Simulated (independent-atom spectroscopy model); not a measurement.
# X-ray reflectivity of Hf / VO₂ / MgO

Model calculation of the specular X-ray reflectivity by Parratt recursion with Névot-Croce roughness and Henke factors; no beam divergence or background; θ is the grazing angle of incidence, not 2θ. Photon energy 10000 eV; layers from the top.

| layer | density (g/cm³) | thickness (nm) | roughness of its top (nm) |
| --- | --- | --- | --- |
| Hf | 11.78 | 14.4 | 0.57 |
| VO₂ | 4.17 | 46.6 | 0.6 |
| MgO | 3.58 | substrate | 0.82 |

(θ (°), log₁₀ R): (0.060, -0.03), (0.070, -0.03), (0.080, -0.03), (0.090, -0.04), (0.100, -0.04), (0.110, -0.05), (0.120, -0.05), (0.130, -0.06), (0.140, -0.06), (0.150, -0.07), (0.160, -0.07), (0.170, -0.08), (0.180, -0.09), (0.190, -0.09), (0.200, -0.10), (0.210, -0.11), (0.220, -0.12), (0.230, -0.13), (0.240, -0.14), (0.250, -0.16), (0.260, -0.17), (0.270, -0.19), (0.280, -0.21), (0.290, -0.23), (0.300, -0.26), (0.310, -0.29), (0.320, -0.33), (0.330, -0.38), (0.340, -0.45), (0.350, -0.53), (0.360, -0.62), (0.370, -0.74), (0.380, -0.88), (0.390, -1.06), (0.400, -1.23), (0.410, -1.38), (0.420, -1.49), (0.430, -1.55), (0.440, -1.53), (0.450, -1.48), (0.460, -1.44), (0.470, -1.43), (0.480, -1.44), (0.490, -1.45), (0.500, -1.47), (0.510, -1.52), (0.520, -1.59), (0.530, -1.69), (0.540, -1.80), (0.550, -1.91), (0.560, -2.03), (0.570, -2.18), (0.580, -2.36), (0.590, -2.51), (0.600, -2.57), (0.610, -2.55), (0.620, -2.52), (0.630, -2.48), (0.640, -2.41), (0.650, -2.33)

The reflectivity stays below one half from 0.32° on. Away from its ends the grid shows 2 minima deeper than 0.02 in log₁₀ R, and log₁₀ R is -2.3 at 0.65°.
